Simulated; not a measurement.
BaZrO3:
```cif
data_BaO3Zr
_chemical_formula_sum 'Ba1 Zr1 O3'
_space_group_name_H-M_alt 'P 1'
_space_group_IT_number 1
_cell_length_a 4.14737
_cell_length_b 4.14737
_cell_length_c 4.14737
_cell_angle_alpha 90.000
_cell_angle_beta 90.000
_cell_angle_gamma 90.000
loop_
_space_group_symop_operation_xyz
  'x, y, z'
loop_
_atom_site_label
_atom_site_type_symbol
_atom_site_fract_x
_atom_site_fract_y
_atom_site_fract_z
_atom_site_occupancy
Ba1 Ba 0.00000 0.00000 0.00000 1
Zr1 Zr 0.50000 0.50000 0.50000 1
O1 O 0.50000 0.00000 0.50000 1
O2 O 0.00000 0.50000 0.50000 1
O3 O 0.50000 0.50000 0.00000 1
```

This is the LDA-relaxed structure.

Task: All from LDA (plane waves, PAW), unless another level is named. Predict the static dielectric constant ε0 (ions relaxed, cell fixed).

Result: 71.0.

Task: Next, the electronic dielectric constant ε∞ (DFPT)?

Result: 4.91.

Space group Pm-3m (cubic perovskite). The LDA relaxation kept the symmetry of its start. At this level the phase is dynamically unstable (imaginary phonons). No spin polarisation was allowed. Scalar-relativistic: spin–orbit coupling is off unless named, which matters more the heavier the elements.

Potentials: the later of the program's two PAW sets.
